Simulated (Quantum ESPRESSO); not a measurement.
CsCaH₃, space group P4/mmm (No. 123):

```xyz
5
Lattice="4.5750 0.0000 0.0000 0.0000 4.5750 0.0000 0.0000 0.0000 4.7136" Properties=species:S:1:pos:R:3 pbc="T T T"
Cs     0.0000     0.0000     0.0000
Ca     2.2875     2.2875     2.3568
H      2.2875     0.0000     2.3568
H      0.0000     2.2875     2.3568
H      2.2875     2.2875     0.0000
```
The cell was made here from a computed Materials Project entry: strained by +2 % along the cube axis and by -1 % across it, atoms relaxed (PBE without dispersion, pw.x of a modified build of Quantum ESPRESSO, symmetry kept). The parent is CsCaH3 in Pm-3m; whether this form has been observed was not checked. Stability against distortions was not tested.

```tsv
site	Wyckoff letter	site symmetry
Cs	a	4/mmm
Ca	d	4/mmm
H1	e	mmm
H2	c	4/mmm
```

Cores are frozen. Against all-electron runs on small test molecules, this scheme's |Vzz| missed by −3 to +1 % on H. Ca had no test against all-electron runs.

Q: Where does symmetry force the field gradient to vanish or to be axial, and what does the PAW reconstruction of the field gradient on a scalar-relativistic PBE ground state (Quantum ESPRESSO, JTH datasets) give?

A: 
```json
[
 {"site": "Cs", "by symmetry": "axial, η = 0 (an axis of order 3 or more)", "Vzz (a.u.)": "under 0.02", "η_Q": "–"},
 {"site": "Ca", "by symmetry": "axial, η = 0 (an axis of order 3 or more)", "Vzz (a.u.)": "0.096", "η_Q": "0.00"},
 {"site": "H1", "by symmetry": "η is free", "Vzz (a.u.)": "0.039", "η_Q": "0.01"},
 {"site": "H2", "by symmetry": "axial, η = 0 (an axis of order 3 or more)", "Vzz (a.u.)": "0.031", "η_Q": "0.00"}
]
```
